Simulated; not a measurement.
## Relaxing a structure of PbO2

The start is a database structure of PbO2 (Materials Project). Cell shape, volume and atoms are optimised at zero target pressure with PBEsol (plane waves to 420 eV, PAW, scalar-relativistic). First-step values are on the input's coarse k-mesh.

Input (later rounds restart from its end on a renewed k-mesh):
Input:
```yaml
crystal:
  lattice:
    - [4.99496, 0, 0]
    - [0, 4.99496, 0]
    - [0, 0, 3.409]
  atoms:
    - { symbol: Pb, position: [0, 0, 0] }
    - { symbol: Pb, position: [0.5, 0.5, 0.5] }
    - { symbol: O, position: [0.30743, 0.30743, 0] }
    - { symbol: O, position: [0.69257, 0.69257, 0] }
    - { symbol: O, position: [0.19257, 0.80743, 0.5] }
    - { symbol: O, position: [0.80743, 0.19257, 0.5] }
basis: { ecutwfc: 420, ecutrho_ratio: 4, xc_grid: 2, fft_grid_basis: typed }
kpoints: { mp_grid: { grid: [5, 5, 7] } }
hamiltonian:
  xc: pbesol
  dispersion: none
  pseudopotentials: { kind: paw }
scf: { occupations: { method: fermi_dirac, width: 0.05 } }
relax: { f_tol: 0.01, max_steps: 100, cell: { stress_tol: 0.02 } }
output: { forces: true, stress: true }
```

Problem. By how much does the energy per atom fall from start to end?

Solution. Under 0.01 eV/atom.

Problem. Is the relaxed structure metallic? Give its gap.

Solution. No clear gap: the sampled points leave 0.03 eV away from the symmetry points, which may be a band crossing missed between them.

Problem. Write out the relaxed structure.

Solution. 
Space group P4₂/mnm (No. 136); a = b = 4.999 Å, c = 3.411 Å, α = β = γ = 90.00°

```
atom  site  symmetry       x       y       z
----  ----  --------  ------  ------  ------
Pb      2a      m.mm  0.0000  0.0000  0.0000
O       4f      m.2m  0.3076  0.3076  0.0000
```

The space group stays P4₂/mnm (No. 136) (the run could not lower it); the end is rutile type, with 6 atoms in the primitive cell. Final values are on a 7×7×10 k-mesh of the relaxed cell. No spin polarisation in the result. Semilocal functionals such as PBEsol underestimate gaps and can close a small one, so the missing clear gap does not show that real PbO2 is a metal.

The run could not lose the symmetry of its start.
